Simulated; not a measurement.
## MnZn: strain energy, fitted

MnZn, Pm-3m, a = 2.937 Å. The structure is a COD entry; whether it is the stable form wasn't checked. The program: PBEsol, PAW, 420 eV, Γ-centred 18×18×18 mesh on 2 atoms, Gaussian smearing 0.10 eV; collinear spin, largest moment 2.7 μB. Series: equal strain along all axes, cell held, atoms fixed by symmetry; x is the strain in per cent. y is the free energy over the unstrained cell, V0 = 12.663 Å³/atom.

```tsv
x (%)	y (meV/atom)
-4.5	?
-3.0	51.08
-1.5	11.92
0.0	0.00
1.5	10.69
3.0	37.77
4.5	76.28
```

Problem. Fit y = c2 x² + c3 x³ to the other rows, turn c2 into a modulus, and predict the missing energy.

Solution. Least squares on the rows shown. y = 4.9228 x² − 0.25515 x³. In eV per unit strain² c2 is 49.23; the stiffness is B for this strain (E = 9/2 B V0 ε², shape held): 2 × 49.23 × 160.2 / (9 × 12.663) = 138 GPa. At x = -4.5 the fit asked for gives 122.94 meV/atom. The run gave 120.97 meV/atom, so the fit is 1.97 meV/atom too high, 1.6 % of the span of the series, against an rms of 0.28 meV/atom on the fitted rows. The row lies outside the fitted range. With a term in x⁴ added, a fit to the same known rows predicts 120.87 meV/atom, so most of the miss is curvature that the known rows already hold. 

Only parallel moments were tried here.

Timing: 7 of the runs behind this (PBEsol single point; inputs of 2 atoms) took 18 to 24 s of wall time each (median 19 s), on one thread of Arm Neoverse V1 or Arm Neoverse V2. Launch command: `dft run input.yaml --threads 1 --pin off --max-ram 2560MiB --backend cpu --events-out ev --progress --plain --runs-dir out`. The hosts were shared, so the times are rough. The program was a development build.
